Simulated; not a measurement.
BeCo (CsCl type, Pm-3m) at seven volumes, r²SCAN in a plane-wave PAW code, scaled uniformly. One row is withheld.

```
V (Å³/atom)  P (GPa)
-----------  -------
7.748          24.14
8.004              ?
8.259           6.81
8.515          -0.01
8.770          -5.81
9.026         -10.62
9.281         -14.36
```

Task: Fit the shown pressures and predict the withheld one.

Result: Third-order Birch–Murnaghan: P = (3/2)B₀(x^(7/2) − x^(5/2))[1 + (3/4)(B′ − 4)(x − 1)] with x = (V₀/V)^(2/3). Least squares on the six rows gives V₀ = 8.513 Å³/atom, B₀ = 205.6 GPa, B′ = 4.71. At V = 8.004, x = 1.0420 and P = 14.66 GPa. The run itself gave 14.79 GPa.

The workflow started from an entry of the Crystallography Open Database (COD). Its standing as an ambient phase is unchecked. The cell was relaxed with r²SCAN under the symmetry of its start; whether a distortion lowers the energy is not shown. Magnetic state: ferromagnetic, chosen from 3 collinear starts compared on coarse meshes (ties went to the first, and starts can fall back to one state), not a proven ground state. Other orbital occupations within this spin state were not tried.

Potentials: the later of the program's two PAW sets.
